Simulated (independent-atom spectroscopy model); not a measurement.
**X-ray reflectivity of IrO₂ / InP**

Calculated: specular X-ray reflectivity by Parratt recursion with Névot-Croce roughness and Henke factors; no beam divergence or background; θ is the grazing angle of incidence, not 2θ. Photon energy 10000 eV; layers from the top.

```
layer  density (g/cm³)  thickness (nm)  roughness of its top (nm)
 IrO₂            10.62            4.45                       0.12
  InP             4.81       substrate                       0.83
```

```tsv
θ (°)	log₁₀ R
0.1	-0.02
0.15	-0.03
0.2	-0.05
0.25	-0.21
0.3	-0.48
0.35	-0.70
0.4	-0.92
0.45	-1.14
0.5	-1.36
0.55	-1.60
0.6	-1.85
0.65	-2.11
0.7	-2.37
0.75	-2.64
0.8	-2.86
0.85	-3.01
0.9	-3.08
0.95	-3.11
1	-3.13
1.05	-3.16
1.1	-3.20
1.15	-3.25
1.2	-3.32
1.25	-3.41
1.3	-3.50
1.35	-3.59
1.4	-3.68
1.45	-3.77
1.5	-3.85
1.55	-3.92
1.6	-3.98
1.65	-4.04
1.7	-4.08
1.75	-4.13
1.8	-4.18
1.85	-4.22
1.9	-4.27
1.95	-4.32
2	-4.37
2.05	-4.42
2.1	-4.46
2.15	-4.51
2.2	-4.56
2.25	-4.60
2.3	-4.65
2.35	-4.69
2.4	-4.73
2.45	-4.77
2.5	-4.81
2.55	-4.85
2.6	-4.89
2.65	-4.93
2.7	-4.96
2.75	-5.00
2.8	-5.04
2.85	-5.08
2.9	-5.11
2.95	-5.15
3	-5.18
3.05	-5.22
```

The reflectivity stays below one half from 0.3° on. Away from its ends the grid shows no minima deeper than 0.02 in log₁₀ R, and log₁₀ R is -5.2 at 3.05°.
